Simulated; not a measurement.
CrRh3:
```yaml
crystal:
  lattice:
    - [0.00000, 3.78836, 3.78836]
    - [3.78836, 0.00000, 3.78836]
    - [3.78836, 3.78836, 0.00000]
  atoms:
    - { symbol: Cr, position: [0.00000, 0.00000, 0.00000] }
    - { symbol: Rh, position: [0.50000, 0.50000, 0.00000] }
    - { symbol: Rh, position: [0.50000, 0.00000, 0.50000] }
    - { symbol: Rh, position: [0.50000, 0.00000, 0.00000] }
    - { symbol: Cr, position: [0.50000, 0.50000, 0.50000] }
    - { symbol: Rh, position: [0.00000, 0.00000, 0.50000] }
    - { symbol: Rh, position: [0.00000, 0.50000, 0.00000] }
    - { symbol: Rh, position: [0.00000, 0.50000, 0.50000] }
```

Relaxed with r²SCAN. The run started spin-polarised and ended antiferromagnetic, with the two Cr moments of this cell opposite (G-type order). Special points in fractions of this cell's reciprocal vectors: Γ (0.000, 0.000, 0.000); X (0.500, 0.000, 0.500); U (0.625, 0.250, 0.625); K (0.375, 0.375, 0.750); L (0.500, 0.500, 0.500); W (0.500, 0.250, 0.750).

Problem. List the band energies nearest the Fermi level at these points for plane-wave PAW r²SCAN.

Solution. In eV from the Fermi level; about four levels below and three above (degenerate sets whole), none deeper than 8.9 eV; points with the same levels are listed once.

```
k                      below                     above
---  -----------------------  ------------------------
Γ ↑  -2.14 -2.14 -0.61 -0.61  0.54 0.54 0.62 0.62 0.62
X ↑  -0.87 -0.87 -0.84 -0.10            0.94 1.29 1.73
U ↑  -0.48 -0.44 -0.37 -0.34            0.10 0.50 0.79
L ↑  -0.93 -0.93 -0.70 -0.70            0.36 0.75 0.75
W ↑  -1.08 -1.04 -1.04 -1.03            0.04 0.09 0.37
```

Space group Pm-3m (Cu3Au type). The workflow started from a Materials Project entry (that database holds measured and hypothetical structures alike); the Crystallography Open Database copy checked does not list it. With Cr and Rh taken as one species the cell has the higher symmetry Fm-3m, so it may be an ordered model of a mixed-site phase. Its standing as an ambient phase is unchecked. The cell was relaxed with r²SCAN under the symmetry of its start, as lowered by the spin order; whether a distortion lowers the energy is not shown. The final state is antiferromagnetic, chosen from 4 collinear starts compared on coarse meshes (ties went to the first, and starts can fall back to one state), not a proven ground state. Other orbital occupations within this spin state were not tried. Point labels and valley counts follow the cell and symmetry of the run, lower than the named group. Spin–orbit coupling is left out wherever it is not named.

Potentials: the later of the program's two PAW sets.
